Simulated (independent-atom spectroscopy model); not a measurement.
Model calculation of the angle-resolved photoelectron peak ratio of a uniform film on a substrate, with effective attenuation lengths from TPP-2M inelastic mean free paths (nominal band gaps) corrected for elastic scattering by the single-scattering albedo, Dirac-Hartree-Slater cross sections, magic-angle geometry in the dipole approximation. Angles are from the surface normal. Film CaF₂ (3.16 g/cm³) on Si (2.33 g/cm³), photon energy 1486.7 eV, peaks F 1s (film) and Si 2s (substrate).

Attenuation lengths: 2.08 nm for the film peak in the film, 3.23 nm for the substrate peak in the film and 2.75 nm in the substrate.

Q: The model is R = R∞·[1 − exp(−d/(L_f cos θ))]/exp(−d/(L_s cos θ)), with L_f and L_s the lengths of the film and substrate peaks in the film, and R∞ = 3.411 the ratio of the two bulk signals. How thick is the film?

```tsv
emission angle (°)	film/substrate ratio
0	0.747
10	0.759
20	0.796
30	0.867
40	0.985
45	1.07
50	1.18
55	1.34
```

A: d = 0.44 nm. At normal emission 1 − exp(−d/L_f) = 0.191 and exp(−d/L_s) = 0.873, which gives R ≈ 0.747.
